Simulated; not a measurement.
BaTiO$_{3}$:
```
BaTiO3
1.0
    0.00000     2.82906    -2.83947
    0.00000     2.82906     2.83947
    3.94977     0.00000     0.00000
Ba Ti O
1 1 3
Direct
  0.99625   0.00375   0.00000
  0.48346   0.51654   0.50000
  0.50971   0.98135   0.50000
  0.01865   0.49029   0.50000
  0.51204   0.48796   0.00000
```

Relaxed with PBEsol. Independent-particle spectrum: no excitons, no local fields, no scissors shift; 0.1 eV broadening; ε₁ of the summed bands alone.

### Question
Tabulate the dielectric function from PBEsol in a plane-wave PAW code.

### Answer


| E (eV) | ε₁ xx | ε₂ xx | ε₁ yy | ε₂ yy | ε₁ zz | ε₂ zz |
|---|---|---|---|---|---|---|
| 0.0 | 6.19 | 0.00 | 6.13 | 0.00 | 5.78 | 0.00 |
| 0.3 | 6.21 | 0.00 | 6.14 | 0.00 | 5.80 | 0.00 |
| 0.6 | 6.27 | 0.00 | 6.20 | 0.00 | 5.84 | 0.00 |
| 0.9 | 6.37 | 0.00 | 6.29 | 0.00 | 5.92 | 0.00 |
| 1.2 | 6.53 | 0.00 | 6.42 | 0.00 | 6.04 | 0.00 |
| 1.5 | 6.76 | 0.00 | 6.61 | 0.00 | 6.20 | 0.00 |
| 1.8 | 7.11 | 0.00 | 6.88 | 0.00 | 6.43 | 0.00 |
| 2.1 | 7.64 | 0.00 | 7.29 | 0.00 | 6.77 | 0.00 |
| 2.4 | 8.70 | 0.05 | 7.97 | 0.01 | 7.30 | 0.00 |
| 2.7 | 10.38 | 1.81 | 9.09 | 0.63 | 8.44 | 0.34 |
| 3.0 | 10.10 | 4.33 | 9.83 | 1.95 | 9.02 | 1.71 |
| 3.3 | 8.14 | 4.85 | 9.84 | 3.49 | 8.89 | 2.90 |
| 3.6 | 8.23 | 5.20 | 10.16 | 4.25 | 9.04 | 3.67 |
| 3.9 | 7.87 | 7.15 | 9.60 | 7.42 | 9.13 | 5.82 |
| 4.2 | 6.47 | 9.40 | 7.88 | 9.54 | 7.84 | 7.93 |
| 4.5 | 1.28 | 9.66 | 2.95 | 10.42 | 3.37 | 9.16 |
| 4.8 | -0.54 | 4.09 | -1.15 | 6.29 | 1.13 | 5.21 |
| 5.1 | 1.97 | 3.29 | 1.84 | 3.74 | 2.88 | 3.98 |
| 5.4 | 2.18 | 3.38 | 2.29 | 3.98 | 2.75 | 4.29 |
| 5.7 | 2.52 | 2.81 | 2.56 | 3.50 | 2.86 | 3.50 |
| 6.0 | 3.10 | 2.78 | 3.00 | 3.54 | 3.32 | 3.45 |
| 6.3 | 3.55 | 2.78 | 2.89 | 3.39 | 3.34 | 3.38 |
| 6.6 | 4.36 | 3.13 | 4.68 | 3.86 | 4.85 | 4.01 |
| 6.9 | 3.83 | 5.07 | 3.63 | 4.58 | 3.87 | 4.68 |
| 7.2 | 2.97 | 4.56 | 2.79 | 4.89 | 2.92 | 5.09 |
| 7.5 | 2.72 | 4.46 | 2.56 | 4.54 | 2.60 | 4.67 |
| 7.8 | 2.34 | 4.22 | 2.33 | 4.49 | 2.20 | 4.63 |
| 8.1 | 2.87 | 4.00 | 2.83 | 4.46 | 2.58 | 4.10 |
| 8.4 | 2.99 | 4.86 | 2.52 | 5.22 | 2.86 | 5.10 |
| 8.7 | 2.17 | 5.38 | 1.72 | 5.37 | 1.97 | 5.27 |
| 9.0 | 0.87 | 5.38 | 1.05 | 5.62 | 1.18 | 5.55 |
| 9.3 | 0.35 | 4.50 | 0.29 | 4.79 | 0.34 | 4.67 |
| 9.6 | 1.00 | 4.00 | 0.41 | 4.47 | 0.73 | 4.47 |
| 9.9 | 1.15 | 4.32 | 0.32 | 4.30 | 0.48 | 4.38 |
| 10.2 | 0.71 | 4.92 | 0.28 | 4.25 | 0.44 | 4.53 |
| 10.5 | 0.07 | 4.98 | 0.19 | 4.51 | 0.03 | 4.75 |
| 10.8 | -0.87 | 3.54 | -0.70 | 3.49 | -0.83 | 3.57 |
| 11.1 | -0.76 | 3.92 | -0.69 | 3.92 | -0.91 | 3.75 |
| 11.4 | -0.84 | 3.07 | -0.86 | 3.25 | -0.77 | 3.00 |
| 11.7 | -0.67 | 3.02 | -0.89 | 3.04 | -0.76 | 3.02 |
| 12.0 | -1.33 | 2.87 | -1.12 | 2.98 | -1.04 | 2.81 |

### Question
From ε at 3.4 eV (xx: 8.12 + 4.90i), find n, k, the normal reflectivity and the absorption coefficient.

### Answer
n = 2.97, k = 0.826, R = 28 %, α = 2kE/ħc = 280000 cm⁻¹.

With all bands, ε∞ without local fields is 6.54 (xx), 6.47 (yy), 6.13 (zz). DFPT, with local fields, gives 6.35 (xx), 6.10 (yy), 5.71 (zz).

Space group Amm2. This is a known low-temperature phase of the composition, computed here at zero pressure and temperature. Symmetry was held in the PBEsol relaxation; its stability against distortions is not shown here. No spin polarisation was allowed. Scalar-relativistic: spin–orbit coupling is off unless named, which matters more the heavier the elements.

Potentials: the earlier of the program's two PAW sets. The files were generated under PBE; for other functionals the program regenerates the frozen cores, and for LDA and PBEsol the local potential too.
